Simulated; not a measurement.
ZnSe:
Space group F-43m (No. 216); a = 5.634 Å, b = 5.634 Å, c = 5.634 Å, α = 90.00°, β = 90.00°, γ = 90.00°

```tsv
atom	site	symmetry	x	y	z
Se	4c	-43m	0.2500	0.2500	0.2500
Zn	4a	-43m	0.0000	0.0000	0.0000
```
(The calculation used a cell of 2 atoms; values per cell refer to that cell.)

This is the PBEsol-relaxed structure.

### Question
All from the unnamed program at the PBEsol level (PAW), unless another level is named. Give the electronic dielectric constant ε∞ (DFPT).

### Answer
7.44.

### Question
What about the Born charges (a third of the trace)?

### Answer
Se -2.02, Zn +2.02 e.

Symmetry was held in the PBEsol relaxation. Scalar-relativistic: spin–orbit coupling is off unless named, which matters more the heavier the elements.

Potentials: the later of the program's two PAW sets.
